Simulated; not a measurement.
CoNiTe4 in space group P2/m (No. 10; Co on 1a, Ni on 1f, Te on 2m, Te on 2n), PBE (plane waves, PAW), all energies at zero smearing, with the estimated change up to a 700 eV cutoff added, with one set of potentials and settings (totals compare only within such a set). Cell of 6 atoms (1 Co, 1 Ni, 4 Te): -38887.002 eV.

| element | reference phase | E (eV/atom) |
|---|---|---|
| Co | P6_3/mmc, 2 atoms in the cell, spin-polarised | -5126.1559 |
| Ni | Fm-3m, 1 atoms in the cell, spin-polarised | -5839.7239 |
| Te | P3_221, 3 atoms in the cell | -6979.9590 |

Formation energy per atom, worked out: (-38887.002 − 1×(-5126.1559) − 1×(-5839.7239) − 4×(-6979.9590))/6 = -0.214 eV/atom (-21 kJ per mol of atoms), at 0 K, without zero-point energy or fitted corrections.

The first step of the workflow began from a Materials Project structure, measured or hypothetical; the Crystallography Open Database copy checked does not list it. With Co and Ni taken as one species the cell has the higher symmetry P-3m1, so it may be an ordered model of a mixed-site phase. Whether it is the stable phase at ambient conditions was not checked. Symmetry was held in the PBE relaxation; its stability against distortions is not shown here. The run is not spin-polarised. A crystal of weakly bound layers computed without a dispersion correction: the cell and the soft elastic constants depend strongly on that. The references are the lowest solids computed at this level, not always the standard phases. Scalar-relativistic: spin–orbit coupling is off unless named, which matters more the heavier the elements.

Potentials: the later of the program's two PAW sets.
